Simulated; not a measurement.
Theory: DFT PBE, scalar-relativistic, plane waves, PAW. Cutoff 420 eV, Γ-centred meshes of about 0.25 Å⁻¹ or finer for metals and 0.3 Å⁻¹ for insulators (2π included), Gaussian smearing. Collinear spin where magnetic atoms keep a moment.

A search for Sc3Ti4O relaxed 16 candidates briefly (structure types from databases with the species swapped, cells proposed by chemical analogy and random cells on Wyckoff sites, of up to 8 atoms) and refined the best few.

Energies over the elements count from the elements' standard structures at the same level (O₂ as a molecule), with no fitted energy shifts.

Question: What did the search find?

Answer: Space group I4/mmm (No. 139), tetragonal, a = 3.359 Å, c = 24.830 Å. Around Sc on a site of symmetry 4mm lie 1 O at 2.20 Å, 4 Ti at 3.01 Å, 8 Sc at 3.23–3.36 Å and 1 Ti at 3.31 Å; Sc on a site of symmetry 4/mmm has 4 O at 2.37 Å and 12 Sc at 3.23–3.36 Å; Ti on its first site has 5 Ti at 2.79–2.86 Å, 4 Sc at 3.01 Å and 4 Ti at 3.36 Å; Ti on its second site is surrounded by 9 Ti at 2.75–2.86 Å, 1 Sc at 3.31 Å and 4 Ti at 3.36 Å; around O lie 2 Sc at 2.20 Å and 4 Sc at 2.37 Å. It came from a cell proposed by chemical analogy (I4/mmm). The next of the refined candidates, in P3m1 (No. 156), is level with it within the noise. Its energy over the elements is −0.65 eV/atom, and it has no gap on the mesh, with no moments. Its phonons weren't computed.

```xyz
8
Lattice="-1.6794 1.6794 12.4149 1.6794 -1.6794 12.4149 1.6794 1.6794 -12.4149" Properties=species:S:1:pos:R:3 pbc="T T T"
Sc    0.0000    0.0000   10.2197
Sc    0.0000    0.0000   14.6101
Sc    0.0000    0.0000    0.0000
Ti    0.0000    0.0000    4.0468
Ti    0.0000    0.0000   20.7829
Ti    0.0000    0.0000   17.9249
Ti    0.0000    0.0000    6.9049
O     0.0000    0.0000   12.4149
```

It is the lowest that this search found, not a proven ground state; larger cells weren't tried, and a mixture of other phases may lie lower. The runs of the search kept here took about 180 CPU minutes on Intel(R) Xeon(R) Platinum 8488C (Sapphire Rapids), a shared host. Some candidate types were left out of the draw beforehand, so a known form may be missing.
